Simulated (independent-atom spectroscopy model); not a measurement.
Calculated: angle-resolved photoelectron peak ratio of a uniform film on a substrate, with effective attenuation lengths from TPP-2M inelastic mean free paths (nominal band gaps) corrected for elastic scattering by the single-scattering albedo, Dirac-Hartree-Slater cross sections, magic-angle geometry in the dipole approximation. Angles are from the surface normal. Film CoSi₂ (4.76 g/cm³) on MgO (3.58 g/cm³), photon energy 1253.6 eV, peaks Co 2p3/2 (film) and O 1s (substrate).

Attenuation lengths: 0.890 nm for the film peak in the film, 1.25 nm for the substrate peak in the film and 1.59 nm in the substrate.

Q: The model is R = R∞·[1 − exp(−d/(L_f cos θ))]/exp(−d/(L_s cos θ)), with L_f and L_s the lengths of the film and substrate peaks in the film, and R∞ = 1.081 the ratio of the two bulk signals. How thick is the film?

| emission angle (°) | film/substrate ratio |
| --- | --- |
| 0 | 0.599 |
| 10 | 0.609 |
| 20 | 0.643 |
| 30 | 0.705 |
| 40 | 0.813 |
| 45 | 0.893 |
| 50 | 1.00 |
| 55 | 1.15 |

A: d = 0.44 nm. At normal emission 1 − exp(−d/L_f) = 0.390 and exp(−d/L_s) = 0.704, which gives R ≈ 0.599.
